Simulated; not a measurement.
Crystals of one structure type (rock salt) and one family of elements, relaxed and computed with PBEsol in a plane-wave PAW code.

```csv
crystal,V (Å³/atom),gap (eV)
CaO,13.54,3.54
SrO,16.80,3.20
BaO,20.68,1.84
CaS,22.34,2.16
MgTe,25.75,?
BaS,31.73,2.04
BaTe,41.81,1.46
```

**Question.** Fit a straight line to E_g against V and predict the withheld value.

**Answer.** Least squares on the 6 shown rows: E_g = -0.063 × V + (3.916), with a scatter of 0.43. For MgTe this gives 2.29. The run itself gave 0.45, outside the scatter: the line misses something about this case.

Standing as an ambient phase not checked: MgTe, rock salt. All cells were relaxed under the symmetry of their starts (and spin orders); stability against distortions was not tested throughout. Scalar-relativistic: spin–orbit coupling is off unless named, which matters more the heavier the elements.

Potentials: the later of the program's two PAW sets.
